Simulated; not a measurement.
PbI$_{2}$ in space group R-3m (No. 166; Pb on 3a, Pb on 3b, I on 6c, I on 6c) is relaxed with DFT-PBE with PAW potentials. What lattice parameters of the conventional cell result?

a = 4.675 Å, c = 47.085 Å.

Give the free coordinates with the occupied sites.

In one choice of origin and axes:

```json
[
 {"atom": "Pb", "site": "3a", "symmetry": "-3m", "x": "0.0000", "y": "0.0000", "z": "0.0000"},
 {"atom": "Pb", "site": "3b", "symmetry": "-3m", "x": "0.0000", "y": "0.0000", "z": "0.5000"},
 {"atom": "I", "site": "6c", "symmetry": "3m", "x": "0.0000", "y": "0.0000", "z": "0.1272"},
 {"atom": "I", "site": "6c", "symmetry": "3m", "x": "0.0000", "y": "0.0000", "z": "0.2938"}
]
```

Is it a metal or does it have a gap at this level?

A gap of 2.44 eV, indirect.

The first step of the workflow began from a Materials Project structure, measured or hypothetical; the Crystallography Open Database files this formula in space group No. 166, but the cells were not matched. It is not the phase usual at ambient conditions (space group No. 164). The PBE relaxation kept the symmetry of its start; its stability against distortions is not shown here. A crystal of weakly bound layers computed without a dispersion correction: the cell and the soft elastic constants depend strongly on that. Scalar-relativistic: spin–orbit coupling is off unless named, which matters more the heavier the elements.

Potentials: the later of the program's two PAW sets.
